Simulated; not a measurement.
Is this Al₃Cu stable against decomposition?

Method: DFT PBE, scalar-relativistic, plane waves, PAW. Settings: cutoff 420 eV, Γ-centred meshes spaced at most about 0.3 Å⁻¹, and about 0.25 Å⁻¹ or finer for metals (2π included), Gaussian smearing. No spin polarisation.

The zero of energy is the elements' standard structures at the same level; no fitted shifts are applied.

Temperature and zero-point effects are left out.

The competitors are the elements and 6 reference phases of this chemical system (from databases or known types: Al2Cu, Al3Cu, Al3Cu2, Al4Cu9, AlCu, AlCu3), relaxed at the same level; other known phases may be missing.

The candidate was reached from: random cell.

```
CELL_PARAMETERS angstrom
2.65083 -2.83171 0.00000
2.65083 2.83171 0.00000
0.00000 0.00000 4.59234
ATOMIC_POSITIONS crystal
Al 0.74331 0.74331 0.00000
Al 0.25669 0.25669 0.00000
Al 0.00000 0.00000 0.50000
Cu 0.50000 0.50000 0.50000
```

Task: Into what would it decompose?

Result: Its formation energy is 0.189 eV/atom. The lowest competing mixture at this composition is this:

```tsv
phase	space group	source	share of atoms	ΔE_f (eV/atom)
Al	-	element	0.2500	0.000
Al2Cu	Fm-3m (No. 225)	Materials Project	0.7500	-0.185
```

The mixture lies at -0.139 eV/atom, and the candidate lies 0.33 eV/atom above it. The guess has relaxed into a known cell: it matches a Materials Project cell. A listed cell this far over the hull points to a high-pressure or hypothetical entry, or to an error of the functional.
